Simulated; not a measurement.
SiO2 (space group I-42d)

```xyz
6
Lattice="-2.4912 2.4912 3.6684 2.4912 -2.4912 3.6684 2.4912 2.4912 -3.6684" Properties=species:S:1:pos:R:3 pbc="T T T"
Si     0.0000     0.0000     0.0000
Si     0.0000     2.4912     1.8342
O      0.4798     1.2456     0.9171
O     -1.2456     2.0114     2.7513
O     -0.4798     3.7368     0.9171
O      1.2456     2.9710     2.7513
```

The slice is a (001) plane (indices of the conventional cell) through the point (0.375, 0.221, 0.346) (fractional), spanned by u = [101] and v = [011] in vectors of this cell: u (4.98 Å) and v (4.98 Å, at 90° to u). It covers one period; positions are fractions (u, v).

Method: PBEsol (plane waves to 420 eV, PAW, scalar-relativistic). k mesh 9×9×9. Near the nuclei the fields are pseudised (PAW); where an atom keeps semicore shells as valence, they peak there. SiO2 was relaxed with its symmetry unable to fall. This structure of SiO2 comes from the Materials Project and wasn't matched to a measured cell, so whether it has been observed is unchecked; the measured ambient cells at hand have space group No. 92 or 136 or 152 or 180.

Q: Predict the map of the electron localisation function (ELF) on the slice.

A: 
```
|xxxx889988552222557788888888887755222255889988xx|
|888899998844223377999999889999997733224488999988|
|999999886633225588999977667799998855223366889999|
|8888886644222266889988xxxxxx88998866222244668888|
|6666554422112266889988xxxxxx88998866221122445566|
|333322221111225588999988xx8899998855221111222233|
|111111000000114477999999999999997744110000001111|
|000000000000113366889999999999886633110000000000|
|000000000000001133668888998888663311000000000000|
|000000000000000022446677777766441100000000000000|
|000000000000000000113344444433110000000000000000|
|000000000000000000000011111100000000000000000000|
|000000000000000000000000000000000000000000000000|
|000000000000000000000000000000000000000000000000|
|000000000000000000000000000000000000000000000000|
|000000000000000000000000000000000000000000000000|
|222211000000000000000000000000000000000000001122|
|555544221100000000000000000000000000000011224455|
|887766552211000000000000000000000000001122556677|
|999988774422000000000000000000000000002244778899|
|999999886633110000000000000000000000113366889999|
|999999998855221100111111111111110011225588999999|
|xxxx999988662211112233444444332211112266889999xx|
|xxxx889988662211335566777777665533112266889988xx|
```
Scale: ten equal steps from 0.00 (start of '0') to 0.86 (end of '9'), in the order '0123456789'. Values: electron localisation function (ELF). The map has 24 points along u (two characters each, u = 0 at the left) and 24 along v (v = 0 in the bottom row). Points within 0.3 Å of a nucleus are blanked (x), as the pseudised field means little there.
